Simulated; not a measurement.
## MoS2 with Si replacing Mo: gradients before and after relaxing the atoms

Start: a supercell of MoS2 (space group P6_3/mmc) built from an entry of the Crystallography Open Database (COD), with all atoms left at the host's positions.

Space group P-6m2 (No. 187); a = 6.3380, c = 12.3240 Å, γ = 120.00°.

```
site  Wyckoff  site symmetry       x       y       z
  Si       1a           -6m2  0.0000  0.0000  0.0000
 Mo2       3j            mm2  0.0000  0.5000  0.0000
 Mo5       3k            mm2  0.1667  0.8333  0.5000
 Mo8       1f           -6m2  0.6667  0.3333  0.5000
  S9       2g            3m.  0.0000  0.0000  0.3730
 S10       6n            .m.  0.0000  0.5000  0.3730
 S13       6n            .m.  0.1667  0.8333  0.8730
 S16       2i            3m.  0.6667  0.3333  0.8730
```

One atom of each set is listed.

Computed with an electronic-structure code: DFT, PBE, plane waves and PAW, scalar-relativistic, 420 eV cutoff, Γ-centred 4×4×2 k-points, Fermi–Dirac smearing 0.01 eV.

The largest force at the start is 0.89 eV/Å. Relaxing the ions at fixed cell moves them by 0.076 Å at most (atom 21, S) and 0.039 Å rms.

```tsv
site	moved (Å)	first shell before	first shell after	V_zz before (10²¹ V/m²)	η before
Si	0.000	6 S at 2.41 Å	6 S at 2.33 Å	-1.92	0.00
Mo2	0.027	6 S at 2.41 Å	6 S at 2.40 Å	-11.08	0.34
Mo5	0.000	6 S at 2.41 Å	6 S at 2.40–2.41 Å	-7.51	0.00
Mo8	0.000	6 S at 2.41 Å	6 S at 2.41 Å	-7.29	0.00
S9	0.005	3 Mo at 2.41 Å	3 Mo at 2.40 Å	-5.28	0.00
S10	0.003	3 Mo at 2.41 Å	3 Mo at 2.41 Å	-5.09	0.01
S13	0.076	2 Mo at 2.41 Å, 1 Si at 2.41 Å	1 Si at 2.33 Å, 2 Mo at 2.40 Å	-3.29	0.26
S16	0.014	3 Mo at 2.41 Å	3 Mo at 2.40 Å	-6.10	0.00
```

Task: What are V_zz and η after the relaxation?

Result: 

| site | V_zz after | η after | change of V_zz |
| --- | --- | --- | --- |
| Si | -2.20 | 0.00 | -0.28 |
| Mo2 | -11.43 | 0.51 | -0.35 |
| Mo5 | -7.47 | 0.00 | +0.04 |
| Mo8 | -7.33 | 0.00 | -0.04 |
| S9 | -5.32 | 0.00 | -0.04 |
| S10 | -5.16 | 0.01 | -0.07 |
| S13 | -4.38 | 0.02 | -1.09 |
| S16 | -5.91 | 0.00 | +0.19 |

The largest change of V_zz is on S13, from -3.29 to -4.38. In per cent, |V_zz| changes by 0 to +3 on Mo, -3 to +33 on S (all sites that start above 2). Where |V_zz| stays above 0.1, η moves most on S13, from 0.26 to 0.02.

The run isn't spin-polarised, and a state with spin may lie lower. The defect repeats with the cell of 24 atoms, so it feels its images: sites between two images don't show the values beside a lone defect, and zeros or small values of η there can come from the images' arrangement. Mo and S carry a gradient in the pure host already, so the values there aren't the defect's effect alone. The defect cell has no gap above 0.1 eV on its mesh, so the values can hang on the smearing and the k-mesh. Without spin–orbit coupling (the program notes it for Mo) the gradients can shift by some per cent, and by up to a factor of two, as the program warns.
Before: The neighbours have not yet relaxed around the defect (largest force 0.89 eV/Å), so a real crystal will differ.
After: The relaxation keeps the site symmetry -6m2 of the start, so the impurity can't leave its site; a distortion that would localise the partly filled state isn't explored.

Cost: of two timed runs behind this (inputs of 24 atoms), the shorter took 76 s of wall time and the longer 2.7 min, on one thread of Arm Neoverse V1. Launch command: `dft run input.yaml --threads 1 --pin off --max-ram 3072MiB --backend cpu --events-out ev --progress --plain --runs-dir out`. The machines were shared, so the times are rough. The program was a development build.
